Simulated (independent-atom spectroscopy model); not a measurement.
Peak areas are calculated for a homogeneous solid (computed cross sections, dipole angular factors, TPP-2M paths, tabulated binding energies of the elements, no chemical shifts). The TPP-2M gap parameter is set to 0, which shortens the paths if the solid is an insulator. Listed are full shells bound by more than 14 eV, with kinetic energy above 150 eV and area above 1 % of the strongest (a doublet is listed only if both partners pass the cuts on binding and kinetic energy, and then whole if its stronger partner passes 1 %); Auger lines and the 2s levels of N, O and F are left out, and shallow levels are bands in real solids. Conditions: photon energy 1486.7 eV, 54.7° between source and analyser; density 4.02 g/cm³.

Q: Every element of the compound shows at least one peak. Which elements are present, and in what ratio?

| binding energy (eV) | relative intensity |
| --- | --- |
| 32.6 | 20.6 |
| 58.7 | 11.9 |
| 99.2 | 26.5 |
| 99.8 | 13.5 |
| 149.7 | 45.9 |
| 453.8 | 100.0 |
| 460.2 | 51.4 |
| 560.9 | 59.2 |

In this model the signal per atom, relative to the largest, is 1.00 for the peak at 453.8, 0.230 for the peak at 149.7.

A: TiSi₂. Assignments: 32.6 Ti 3p, 58.7 Ti 3s, 99.2 Si 2p3/2, 99.8 Si 2p1/2, 149.7 Si 2s, 453.8 Ti 2p3/2, 460.2 Ti 2p1/2, 560.9 Ti 2s. Intensity over signal per atom gives Ti 100.0/1.00 ≈ 100, Si 45.9/0.230 ≈ 200, in the ratio 1 : 2.
